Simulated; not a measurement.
# How far is this Y3AlN4 from the hull?

These are results of DFT PBE, scalar-relativistic, plane waves, PAW, not measurements. Settings: cutoff 420 eV, Γ-centred meshes spaced at most about 0.3 Å⁻¹ (2π included), Gaussian smearing. No spin polarisation.

Formation energies are uncorrected and refer to the elements' standard structures at the same level (N₂ as a molecule).

Temperature and zero-point effects are left out.

The competitors are the elements and 8 reference phases of this chemical system (from databases or known types: AlN, Y2Al, Y3Al2, YAl, YAl2, YAl2N3, YAl3, YN), relaxed at the same level; other known phases may be missing.

The candidate was reached from: a relaxed cell, shaken at random and relaxed again.

```
Y Al N
1.0
     0.00000    4.56519    3.49188
     3.47942    0.00000    3.49188
     3.47942    4.56519    0.00000
Y Al N
3 1 4
Cartesian
  1.7397 2.2826 1.8238
  5.2191 6.8478 5.3157
  3.4794 4.5652 3.5600
  3.4794 4.5652 0.3877
  1.5750 4.5652 4.9695
  5.3838 4.5652 4.9695
  3.4794 2.1314 3.4539
  3.4794 6.9990 3.4539
```

The lowest competing mixture at this composition:

```json
{"phase": "AlN", "space group": "P6_3mc (No. 186)", "source": "COD", "share of atoms": "0.2500", "ΔE_f (eV/atom)": "-1.368"}
{"phase": "YN", "space group": "Fm-3m (No. 225)", "source": "textbook type", "share of atoms": "0.7500", "ΔE_f (eV/atom)": "-1.699"}
```

Question: What are the hull's energy here, the candidate's formation energy and its margin?

Answer: The hull lies at -1.616 eV/atom, the weighted sum of the last column. The candidate has -1.393 eV/atom, which is 0.22 eV/atom above it. The candidate matches no cell in the subsets of the Crystallography Open Database and the Materials Project at hand. A phase this far over the hull is unlikely to be made.
